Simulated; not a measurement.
SiC (rock salt) was relaxed and computed twice (plane waves, PAW), once with PBE and once with r²SCAN.

```
                                                                                             run 1                                     run 2
--------------------  ----------------------------------------------------------------------------  ----------------------------------------
cell                  a = 4.0554 Å, b = 4.0554 Å, c = 4.0554 Å, α = 90.00°, β = 90.00°, γ = 90.00°  a = b = c = 4.0280 Å, α = β = γ = 90.00°
ΔH_f (eV/atom)                                                                                0.53                                      0.52
B₀ by P(V) fit (GPa)                                                                           244                                       266
```

### Question
Which run used which functional?

### Answer
Run 1 is PBE, run 2 is r²SCAN.

Not the usual ambient phase: SiC, rock salt. All cells were relaxed under the symmetry of their starts (and spin orders); stability against distortions was not tested throughout.

Potentials: the later of the program's two PAW sets.

The program is a plane-wave DFT code.

Formation energies count from the lowest solids of the elements computed at the same level, not from gases.
